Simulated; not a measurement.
## BeB4Ru2, settings compared

Input:

```yaml
crystal:
  lattice:
    - [4.817112, -0.027839, -0.103959]
    - [-0.017171, 2.952377, 0.062149]
    - [-0.09053, 0.087746, 4.375293]
  atoms:
    - { symbol: B, position: [0.069332, 0.220884, 0.615231] }
    - { symbol: B, position: [0.434555, 0.240528, 0.644653] }
    - { symbol: B, position: [0.558754, 0.759567, 0.33592] }
    - { symbol: B, position: [0.954256, 0.76406, 0.382289] }
    - { symbol: Ru, position: [0.251744, 0.229669, 0.150621] }
    - { symbol: Ru, position: [0.758178, 0.756837, 0.876117] }
    - { symbol: Be, position: [0.727867, 0.238026, 0.321025] }
kpoints:
  mp_grid: { grid: [4, 6, 4], shift: [0.5, 0.5, 0.5] }
magnetization:
  spin_polarized: false
scf:
  occupations: { method: fermi_dirac }
hamiltonian:
  pseudopotentials: { kind: paw }
  xc: pbe
basis:
  ecutwfc: 420
output:
  forces: true
  stress: true
  eigenvalues: true
```

The command:

```bash
dft run input.yaml --threads 1 --pin off --max-ram 2560MiB --backend cpu --events-out ev --progress --plain --runs-dir out
```

Origin of the cell: a cell with a point defect, so it need not be a known compound.

The smearing width isn't typed, so it takes its default of 0.1 eV.

Output of this run (shortened):

```
Pseudopotentials: kind: paw
Pseudopotential: B, paw, valence charge 3, recommended cutoff 420 eV (normal), B.paw
Pseudopotential: Ru, paw, valence charge 16, recommended cutoff 420 eV (normal), Ru.paw
Pseudopotential: Be, paw, valence charge 2, recommended cutoff 420 eV (normal), Be.paw
Functional definition: PBE
  exchange = pbe_x(kappa = kappa, mu = beta*pi^2/3)
  correlation = pbe_c(beta = beta)
Crystal: 7 atoms, lattice volume = 62.169 Å³
Basis set: ecut = 420 eV, 1203 PW (Γ), exchange–correlation on 72×40×60 points (8 copies of the dense FFT grid, shifted against one another)
Bands: 30, of which v1, the nominal top of the filled ones, is band 23 counted from 1 (22 counted from 0)
Symmetry: 1 space group operations
Space group: P1 (ITA 1), of the structure as read, at distance tolerance 4.0e-5 Å
[… 7 lines left out …]
Initial density: superposition of atomic densities (neutral atoms: chi_scale 0, normalization atom), corrected by the library's trained network
Functional: x = pbe(κ = 0.804, μ = 0.219515), c = pbe(β = 0.066725)
SCF iter   1: F=—  HF=-12472.681366 eV  Δρ=1.02e-2  dr2=3.80e-2
SCF iter   2: F=—  HF=-12472.679042 eV  Δρ=4.82e-3  dr2=9.15e-3
SCF iter   3: F=—  HF=-12472.678225 eV  Δρ=8.89e-4  dr2=5.75e-4
SCF iter   4: F=—  HF=-12472.678155 eV  Δρ=2.21e-4  dr2=4.78e-5
SCF iter   5: F=—  HF=-12472.678142 eV  Δρ=6.47e-5  dr2=3.99e-6
SCF iter   6: F=—  HF=-12472.678142 eV  Δρ=1.45e-5  dr2=1.62e-7
SCF iter   7: F=-12472.678142 eV  HF=-12472.678142 eV  Δρ=3.31e-6  dr2=8.80e-9
SCF 1 converged in 7 iterations: F = -12472.678142 eV  dr2 = 8.80e-9
SCF converged after 7 iterations
Free energy (F): -12472.678142 eV
Harris-Foulkes:  -12472.678142 eV  (|F-HF|=2.21e-9)
Internal energy: -12472.539808 eV  (E = F + TS)
E sigma→0 (E₀):  -12472.608975 eV
Entropy (-TS):   -0.138333 eV (-19.762 meV/atom)
Fermi energy:    16.267521 eV
--- Per-component energies (eV) ---
  E_band       = -218.896344
  E_kinetic    = 1244.979627
  E_local      = -3595.961722  (includes V_loc(G=0)·N_el)
  E_nonlocal   = 738.679698
  E_hartree    = 1250.852623
  E_xc         = -529.472865
  E_vxc        = -651.968429  (∫ρ·V_xc dr)
  E_paw        = -7296.290621  (= ΣΔE_a)
  E_vpaw       = -456.328437  (= ΣTr[D̂ρ^β])
  E_aug_tail   = -0.000372  (compensation charges beyond the density's cutoff)
  E_ewald      = -4285.326176
  E_smearing   = -0.138333  (= −TS)
  Σ components = -12472.678142   (vs F -12472.678142, Δ=0.00e0)
--- Forces (eV/Å), atoms counted from 1 ---
  atom   1  B      0.147575     0.856227     0.509742
  atom   2  B      0.131129     0.195265     0.008278
  atom   3  B     -2.420818    -2.332861     1.304301
  atom   4  B      0.288852    -1.601185     0.395804
  atom   5  Ru     0.331512     0.585455     0.621748
  atom   6  Ru    -0.415156    -0.102781    -2.496564
  atom   7  Be     1.936913     2.399881    -0.343318
  max |Σ_I F_I| component: 7.41e-6 eV/Å
--- Stress (GPa, compression-positive) ---
       -3.727009       2.172446      -0.563173
        2.172446      18.951878      -2.787658
       -0.563172      -2.787659     -26.107985
  P = ⅓ Tr σ = -3.6277 GPa (-36.277 kbar)
```

The same input was run again with these changes:

1. `scf.mixing.algorithm` default → msr1; `scf.mixing.beta` default → 0.5; `scf.lower_state_search` default → standard
2. `scf.convergence.dr2_threshold` default → 0.0001; `accuracy` default → medium
3. `scf.algorithm` default → density_mixing
4. `scf.max_iter` default → "yes please"

```tsv
run	end	SCF iterations	P (GPa)	max force component (eV/Å)	moment (μB)	ΔE(σ→0) (meV/atom)
base	converged	7	-3.63	2.497	–	0
1	converged	8	-3.63	2.497	–	0.00
2	converged	6	-3.63	2.497	–	0.00
3	converged	7	-3.63	2.497	–	0.00
4	input refused	0	–	–	–	–
```

Energies are compared only where functional, datasets, charge and starting cell are the same.

Caveats of the base run: no moments, though an odd count or open d shells may carry them; the k mesh is coarse if the cell is a metal.

Run 2: the SCF threshold is loose for forces.

Time of the base run: 6.6 s on 1 thread of Arm Neoverse V2 (shared host), peak memory 0.32 GiB, from the program's own first density.
